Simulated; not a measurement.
Co3C (Fm-3m), relaxed with PBE (plane waves, PAW): a = b = c = 5.337 Å, α = β = γ = 90.00°.

- ΔH_f (eV/atom) = 0.93
- B₀ by P(V) fit (GPa) = 207
- spin order and moments (μB) = ferromagnetic; net 1.10 per atom; largest site about 1.6

Question: The same phase is relaxed and computed with r²SCAN in the same code. What are the cell and these values now?

Answer: a = b = c = 5.3112 Å, α = β = γ = 90.00°.

- ΔH_f (eV/atom) = 0.97
- B₀ by P(V) fit (GPa) = 210
- spin order and moments (μB) = ferromagnetic; net 1.29 per atom; largest site about 1.9

Spin orders computed, not proven ground states: Co3C, Fm-3m (C on 4a, Co on 4b, Co on 8c) with PBE ferromagnetic; Co3C, Fm-3m (C on 4a, Co on 4b, Co on 8c) with r²SCAN ferromagnetic. Constructed cells (a structure type filled with these elements, in neither database checked): Co3C, Fm-3m (C on 4a, Co on 4b, Co on 8c). All cells were relaxed under the symmetry of their starts (and spin orders); stability against distortions was not tested throughout.

Potentials: the earlier of the program's two PAW sets.

The program is a plane-wave DFT code.

Formation energies count from the lowest solids of the elements computed at the same level, not from gases.
